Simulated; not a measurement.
NaNbO3 in the GdFeO3-type Pnma structure (not its room-temperature phase, which is antiferroelectric Pbcm):
```cif
data_Na4Nb4O12
_chemical_formula_sum 'Na4 Nb4 O12'
_space_group_name_H-M_alt 'Pnma'
_space_group_IT_number 62
_space_group_name_Hall '-P 2ac 2n'
_cell_length_a 5.52321
_cell_length_b 7.77494
_cell_length_c 5.45993
_cell_angle_alpha 90.000
_cell_angle_beta 90.000
_cell_angle_gamma 90.000
loop_
_atom_site_label
_atom_site_type_symbol
_atom_site_symmetry_multiplicity
_atom_site_Wyckoff_symbol
_atom_site_fract_x
_atom_site_fract_y
_atom_site_fract_z
_atom_site_occupancy
Na1 Na 4 c 0.02422 0.75000 0.49579 1
Nb1 Nb 4 a 0.00000 0.00000 0.00000 1
O1 O 4 c 0.01316 0.25000 0.06742 1
O2 O 8 d 0.21361 0.03452 0.71274 1
```

Relaxed at zero pressure with PBEsol (plane waves, PAW).

### Question
The volume is raised by 6 % and shape and atoms relax at that volume. What pressure results, and how do the axes share the change?

### Answer
-6.2 GPa; a 1.7 %, b 1.9 %, c 2.3 %; the energy rises by 14 meV/atom.

### Question
The gap sampled on the k-mesh is 2.05 eV before. And after?

### Answer
1.75 eV.

### Question
Give the new structure.

### Answer

Space group Pnma (No. 62); a = 5.6182 Å, b = 7.9207 Å, c = 5.5850 Å, α = 90.00°, β = 90.00°, γ = 90.00°

| atom | site | symmetry | x | y | z |
|---|---|---|---|---|---|
| Na | 4c | .m. | 0.0103 | 0.7500 | 0.4982 |
| Nb | 4a | -1 | 0.0000 | 0.0000 | 0.0000 |
| O | 4c | .m. | 0.0057 | 0.2500 | 0.0465 |
| O | 8d | 1 | 0.2270 | 0.0236 | 0.7267 |

The Pnma symmetry was imposed, so polar distortions, which expansion tends to favour in such perovskites, could not appear; no other phase was compared at this pressure.

The cell was relaxed with PBEsol under the symmetry of its start. The run is not spin-polarised. Scalar-relativistic: spin–orbit coupling is off unless named, which matters more the heavier the elements.

Potentials: the later of the program's two PAW sets.
